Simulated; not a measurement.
MgS:
```yaml
crystal:
  lattice:
    - [0.00000, 2.59098, 2.59098]
    - [2.59098, 0.00000, 2.59098]
    - [2.59098, 2.59098, 0.00000]
  atoms:
    - { symbol: S, position: [0.00000, 0.00000, 0.00000] }
    - { symbol: Mg, position: [0.50000, 0.50000, 0.50000] }
```

x, y and z are the axes in which the lattice vectors are written.

Problem. Give the high-frequency dielectric tensor and the Born effective charge tensors of the independent atoms from DFPT, plane-wave PAW PBEsol.

Solution. 
ε∞:
```
5.53  0.00  0.00
0.00  5.53  0.00
0.00  0.00  5.53
```
Z* of atom 1 (S), rows: field, columns: displacement, in e:
```
-2.31   0.00   0.00
 0.00  -2.31   0.00
 0.00   0.00  -2.31
```
Z* of atom 2 (Mg), rows: field, columns: displacement, in e:
```
2.31  0.00  0.00
0.00  2.31  0.00
0.00  0.00  2.31
```

Space group Fm-3m (rock salt). Symmetry was held in the PBEsol relaxation.

Potentials: the later of the program's two PAW sets.
